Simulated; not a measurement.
With DFT-PBE with PAW potentials, ZrO2 in the monoclinic phase (P2_1/c; Zr on 4e, O on 4e, O on 4e) relaxes to a = 5.189 Å, b = 5.242 Å, c = 5.379 Å, β = 99.7°. Its formation energy from the elements is -3.40 eV/atom, with no fitted shifts.

It is gapped at this level: 3.66 eV (indirect).

The PBE relaxation kept the symmetry of its start. The run is not spin-polarised. The references are the lowest solids computed at this level, not always the standard phases (solids in place of the gases). Scalar-relativistic: spin–orbit coupling is off unless named, which matters more the heavier the elements.

Potentials: the earlier of the program's two PAW sets.
